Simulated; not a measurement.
TiPbO3 (tetragonal-perovskite type, space group P4mm)

```
TiPbO3
1.0
    3.84192     0.00000     0.00000
    0.00000     3.84192     0.00000
    0.00000     0.00000     4.48707
Ti Pb O
1 1 3
Cartesian
  1.92096   1.92096   2.13163
  0.00000   0.00000   0.10595
  1.92096   1.92096   3.87285
  1.92096   0.00000   1.66967
  0.00000   1.92096   1.66967
```

This relaxed cell (volume V₀) is scaled evenly in all directions, its shape held. The atoms relax within the cell's symmetry.

Computed with r2SCAN (plane waves to 500 eV, PAW, scalar-relativistic). k mesh 9×9×8 (Γ-centred), Fermi-Dirac smearing 0.05 eV. Stress and pressure are positive under compression. Some relaxations began with atoms very close together and may have settled on another branch. Spin-orbit coupling is left out, though Pb is heavy. TiPbO3 is run without spin polarisation. TiPbO3 was relaxed with its symmetry unable to fall.

At one point of the scan the stress tensor (GPa) is:

```
    5.9      0.0      0.0
    0.0      5.9      0.0
    0.0      0.0      2.8
```

**Question.** Which point is it?
A) V/V₀ = 0.900
B) V/V₀ = 0.940
C) V/V₀ = 0.920
D) V/V₀ = 0.960

**Answer.** D, V/V₀ = 0.960

(Under strain, the slope of the energy per volume gives the stress and its curvature an elastic modulus.)
